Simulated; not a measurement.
Sc2NS2:
```yaml
crystal:
  lattice:
    - [3.33204, 0.00000, 0.00000]
    - [-1.66602, 2.88563, 0.00000]
    - [0.00000, 0.00000, 38.00000]
  atoms:
    - { symbol: S, position: [0.33333, 0.66667, 0.42266] }
    - { symbol: Sc, position: [0.66667, 0.33333, 0.46641] }
    - { symbol: N, position: [0.00000, 0.00000, 0.50000] }
    - { symbol: Sc, position: [0.33333, 0.66667, 0.53359] }
    - { symbol: S, position: [0.66667, 0.33333, 0.57734] }
```
The layer is periodic in x and y and isolated along z.

Relaxed with PBE. Special points in fractions of this cell's reciprocal vectors: Γ (0.000, 0.000, 0.000); M (0.500, 0.000, 0.000); K (0.333, 0.333, 0.000).

Q: List the band energies nearest the Fermi level at these points for PBE (plane waves, PAW).

A: In eV from the Fermi level; about four levels below and three above (degenerate sets whole), none deeper than 8.9 eV; points with the same levels are listed once.

```
k                          below                above
-  -----------------------------  -------------------
Γ        -2.23 -2.09 -2.09 -0.66  0.27 0.27 0.98 0.98
M        -1.54 -0.99 -0.43 -0.16       0.91 3.21 4.40
K  -2.01 -2.01 -1.98 -1.32 -1.32       3.28 3.28 3.38
```

Space group P-3m1 (M2XT2 MXene (fcc sites)-type). The layer was typed in or built on a layer type; whether it exists free-standing was not checked. The PBE relaxation kept the symmetry of its start; whether a distortion lowers the energy is not shown. The workflow began spin-polarised and lost its moments.

Potentials: the later of the program's two PAW sets.
